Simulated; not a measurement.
With the unnamed program at the PBE level (PAW), Te2Pd in the trigonal phase (P-3m1; Pd on 1a, Te on 2d) relaxes to a = 4.104 Å, c = 5.202 Å. Pd has 6 nearest neighbours from 2.74 Å (octahedral); Te has 3 nearest neighbours from 2.74 Å (trigonal pyramidal). Its formation energy from the elements is -0.33 eV/atom, with no fitted shifts.

Electronic character: metallic (no gap).

An equation-of-state fit gives a bulk modulus of 46.8 GPa.

The workflow started from an entry of the Crystallography Open Database (COD). Its standing as an ambient phase is unchecked. The cell was relaxed with PBE under the symmetry of its start; whether a distortion lowers the energy is not shown. No spin polarisation was allowed. A crystal of weakly bound layers computed without a dispersion correction: the cell and the soft elastic constants depend strongly on that. The references are the lowest solids computed at this level, not always the standard phases. Scalar-relativistic: spin–orbit coupling is off unless named, which matters more the heavier the elements.

Potentials: the later of the program's two PAW sets.
